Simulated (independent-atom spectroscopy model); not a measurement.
# Simulated characterisation of NaRh₂O₄

Density 6.635 g/cm³ (from a DFT-relaxed cell); formula mass 293 g/mol; mass fractions Na 7.9 %, Rh 70.3 %, O 21.9 %.

**Core-loss edges.** Simulated for a thin specimen: atoms × partial cross section (first Born approximation, Dirac-Hartree-Slater continuum), single scattering, no white lines or giant resonances. Listed are K, p, d and f edges from 35 to 3200 eV; where a pair is split by more than 0.35 of the window only the lower edge is given, and overlap of windows is ignored.

Conditions: 100 keV beam, collection semi-angle 50 mrad, window 100 eV.

```
edge (eV)  assignment  relative intensity  cross section (b)
       47     Rh N2,3               100.0             143000
      307     Rh M4,5                20.9              29900
      496     Rh M2,3                 3.0               4300
      532         O K                 4.0               2880
     1071        Na K                0.22                639
     3004       Rh L3               0.067               96.1
```

**X-ray optical constants.** With n = 1 − δ + iβ, δ and β are computed by summing Henke factors over the formula unit; they are rough near edges. The attenuation length counts photoabsorption alone, and no critical angle is given where β exceeds 0.3 δ.

| hν (eV) | δ | β | attenuation length (μm) | critical angle (°) |
| --- | --- | --- | --- | --- |
| 122 | 4.172e-02 | 1.105e-02 | 0.0732 | 16.5 |
| 392.4 | 2.987e-03 | 2.664e-03 | 0.0944 | – |
| 441 | 2.811e-03 | 2.381e-03 | 0.0940 | – |
| 1253.6 | 7.234e-04 | 1.859e-04 | 0.423 | 2.18 |
| 5414.7 | 4.274e-05 | 4.741e-06 | 3.84 | 0.530 |
| 6403.8 | 3.068e-05 | 2.558e-06 | 6.02 | 0.449 |
| 12398.4 | 8.096e-06 | 2.164e-07 | 36.8 | 0.231 |
| 14100 | 6.237e-06 | 1.332e-07 | 52.5 | 0.202 |
| 22100 | 2.467e-06 | 2.429e-08 | 184 | 0.127 |
| 22162.9 | 2.450e-06 | 2.403e-08 | 185 | 0.127 |

The total electron density is 1.81 per Å³.

**Electron mean free paths.** Calculated: TPP-2M for λ, Dirac partial waves of free atoms for elastic scattering, and the effective attenuation length L = λ(1 − 0.738 ω), ω being the single-scattering albedo. The TPP-2M gap parameter is set to 0, which shortens the paths if the solid is an insulator. Both formulas are extrapolated above 2 keV.

TPP-2M valence count per formula unit: 43; free-electron plasmon energy 28.4 eV.

```tsv
energy (eV)	inelastic λ (nm)	elastic (nm)	transport (nm)	albedo	attenuation length (nm)
100	0.481	0.246	0.546	0.468	0.315
300	0.770	0.478	1.43	0.350	0.571
700	1.35	0.778	3.50	0.279	1.07
1500	2.40	1.22	9.20	0.207	2.03
2070	3.09	1.50	14.3	0.177	2.68
3000	4.16	1.90	24.3	0.146	3.71
8000	9.36	3.73	107	0.080	8.81
10000	11.3	4.36	152	0.069	10.7
```

**Photoelectron survey.** Simulated without chemical shifts from Dirac-Slater cross sections, dipole angular factors and TPP-2M paths; analyser transmission is flat. The TPP-2M gap parameter is set to 0, which shortens the paths if the solid is an insulator. Listed are full shells bound by more than 14 eV, with kinetic energy above 150 eV and area above 1 % of the strongest (a doublet is listed only if both partners pass the cuts on binding and kinetic energy, and then whole if its stronger partner passes 1 %); Auger lines and the 2s levels of N, O and F are left out, and shallow levels are bands in real solids.

Conditions: photon energy 1486.7 eV, 45° between source and analyser.

```csv
binding energy (eV),assignment,relative intensity
30.5,Na 2p,1.5
47.3,Rh 4p3/2,15.2
50.5,Rh 4p1/2,7.9
63.5,Na 2s,2.6
81.4,Rh 4s,6.9
307.2,Rh 3d5/2,100.0
311.9,Rh 3d3/2,68.6
496.5,Rh 3p3/2,72.9
521.3,Rh 3p1/2,36.2
532.0,O 1s,53.5
628.1,Rh 3s,23.5
1070.8,Na 1s,22.3
```
